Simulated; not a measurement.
GeSe in space group Pnma (No. 62; Ge on 4c, Se on 4c) under volume change, plane-wave PAW LDA, shape and atoms relaxed at each volume.

| V (Å³/atom) | E − E(relaxed) (meV/atom) | P (GPa) |
|---|---|---|
| 19.466 | 28.0 | 5.23 |
| 20.108 | 11.5 | 3.08 |
| 20.749 | 2.7 | 1.38 |
| 21.391 | 0.0 | 0.00 |
| 22.033 | 2.2 | -1.09 |
| 22.675 | 8.3 | -1.88 |
| 23.316 | 17.1 | -2.48 |

**Question.** What does a third-order Birch–Murnaghan fit give for V₀, B₀ and B′?

**Answer.** V₀ = 21.39 Å³/atom, B₀ = 39.8 GPa, B′ = 7.2.

The LDA relaxation kept the symmetry of its start; of distortions, only those at the zone centre were tested. A crystal of weakly bound layers computed without a dispersion correction: the cell and the soft elastic constants depend strongly on that.

Potentials: the later of the program's two PAW sets.
